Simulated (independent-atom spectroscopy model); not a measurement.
Simulated survey. Each area is atoms × Dirac-Hartree-Slater cross section × dipole angular factor (unpolarised light) × TPP-2M mean free path, with flat transmission and tabulated elemental binding energies, so there are no chemical shifts. The TPP-2M gap parameter is set to 0, which shortens the paths if the solid is an insulator. The tabulated P 2p energy lies about 5 eV above that of elemental phosphorus, near the values of phosphates. Listed are full shells bound by more than 14 eV, with kinetic energy above 150 eV and area above 1 % of the strongest (a doublet is listed only if both partners pass the cuts on binding and kinetic energy, and then whole if its stronger partner passes 1 %); Auger lines and the 2s levels of N, O and F are left out, and shallow levels are bands in real solids. Conditions: photon energy 1486.7 eV, 90° between source and analyser; density 2.472 g/cm³.

Task: Every element of the compound shows at least one peak. Which elements are present, and in what ratio?

```tsv
binding energy (eV)	relative intensity
16.2	1.3
54.7	2.0
135.3	7.5
136.2	3.8
189.3	12.9
532.0	100.0
```

In this model the signal per atom, relative to the largest, is 0.517 for the peak at 189.3, 0.0266 for the peak at 54.7, 1.00 for the peak at 532.0.

Result: Li₃PO₄. Assignments: 16.2 P 3s, 54.7 Li 1s, 135.3 P 2p3/2, 136.2 P 2p1/2, 189.3 P 2s, 532.0 O 1s. Intensity over signal per atom gives P 12.9/0.517 ≈ 25, Li 2.0/0.0266 ≈ 75, O 100.0/1.00 ≈ 100, in the ratio 1 : 3 : 4.
